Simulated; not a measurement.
Values for one crystal, relaxed and computed with plane-wave PAW PBE; other levels are named.

* **Volume per atom**: 32.62 Å³
* **Electronic character**: no gap, with almost no states at the Fermi level (zero-gap or semimetallic)
* **Formation energy from the elements (no fitted shifts)**: -0.009 eV/atom
* **Density of states at the Fermi level**: 0.03 states/eV per atom (mean over ±0.08 eV)

Question: Pick the material that matches.
A. InSb, P6_222 (In on 3c, Sb on 3d)
B. InP, P6_222 (In on 3d, P on 3c)
C. NiSb, NiAs type
D. InAs, rock salt

Answer: A, InSb, P6_222 (In on 3c, Sb on 3d)

The start of the workflow was typed in or built on a structure type; neither database checked (COD, Materials Project) lists it. It is not the phase usual at ambient conditions (space group No. 216). The cell was relaxed with PBE under the symmetry of its start; its stability against distortions is not shown here. A small band overlap can be real or an error of a semilocal functional. The references are the lowest solids computed at this level, not always the standard phases. Scalar-relativistic: spin–orbit coupling is off unless named, which matters more the heavier the elements.

Potentials: the later of the program's two PAW sets.
